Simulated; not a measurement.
GaAs in space group Pa-3 (No. 205; Ga on 8c, As on 8c) at seven volumes, plane-wave PAW r²SCAN, atoms relaxed in a fixed cubic cell at each. One row is withheld.

| V (Å³/atom) | P (GPa) |
|---|---|
| 19.184 | 8.01 |
| 19.816 | 4.88 |
| 20.449 | 2.23 |
| 21.081 | 0.00 |
| 21.714 | -1.88 |
| 22.346 | ? |
| 22.979 | -4.80 |

**Question.** Fit the shown pressures and predict the withheld one.

**Answer.** Third-order Birch–Murnaghan: P = (3/2)B₀(x^(7/2) − x^(5/2))[1 + (3/4)(B′ − 4)(x − 1)] with x = (V₀/V)^(2/3). Least squares on the six rows gives V₀ = 21.082 Å³/atom, B₀ = 68.10 GPa, B′ = 4.67. At V = 22.346, x = 0.9619 and P = -3.46 GPa. The run itself gave -3.46 GPa.

The first step of the workflow began from a Materials Project structure, measured or hypothetical; the Crystallography Open Database copy checked does not list it. It is not the phase usual at ambient conditions (space group No. 216). Symmetry was held in the r²SCAN relaxation; its stability against distortions is not shown here.

Potentials: the later of the program's two PAW sets.
